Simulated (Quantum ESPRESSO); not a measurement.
Quadrupole interaction in MgZrF6 (changed cell)

```
CELL_PARAMETERS angstrom
      0.00000     3.94813     4.06778
      3.94813     0.00000     4.06778
      3.94813     3.94813     0.00000
ATOMIC_POSITIONS crystal
  Mg 0.50000 0.50000 0.50000
  Zr 0.00000 0.00000 0.00000
  F  0.74709 0.25291 0.25291
  F  0.25291 0.74709 0.74709
  F  0.25291 0.74709 0.25291
  F  0.74709 0.25291 0.74709
  F  0.24895 0.24895 0.75105
  F  0.75105 0.75105 0.24895
```
The cell was made here from a computed Materials Project entry: strained by +2 % along the cube axis and by -1 % across it, atoms relaxed (PBE without dispersion, pw.x of a modified build of Quantum ESPRESSO, symmetry kept). The parent is MgZrF6 in Fm-3m; whether this form has been observed was not checked. Stability against distortions was not tested. The run has no spin polarisation.

Principal values are ordered |Vxx| ≤ |Vyy| ≤ |Vzz|, η = (Vxx − Vyy)/Vzz, and C_Q = eQVzz/h is given by its size. Cores are frozen. Against all-electron runs on small test molecules, this scheme's |Vzz| missed by −6 to +4 % (−29 % in KF) on F. Mg, Zr had no test against all-electron runs. Static lattice: thermal averaging is not included.

Quadrupole moments taken as inputs (sizes, barn, from the tables of PySCF and pymatgen): ²⁵Mg 0.199, ⁹¹Zr 0.176.

### Question
What do the calculations give at each independent site (field gradients by the PAW reconstruction of the field gradient on a scalar-relativistic PBE ground state (Quantum ESPRESSO, JTH datasets), 22.5 Ha, k-mesh 5×5×5 through Γ)?

### Answer
```tsv
site	site symmetry	Vzz (a.u.)	η_Q	∣C_Q∣ (MHz)
Mg (atom 1)	4/mmm	0.111	0.00	5.18 (²⁵Mg)
Zr (atom 2)	4/mmm	0.227	0.00	9.39 (⁹¹Zr)
F1 (atoms 3, 4, 5, 6)	m2m	0.537	0.02	–
F2 (atoms 7, 8)	4mm	0.594	0.00	–
```
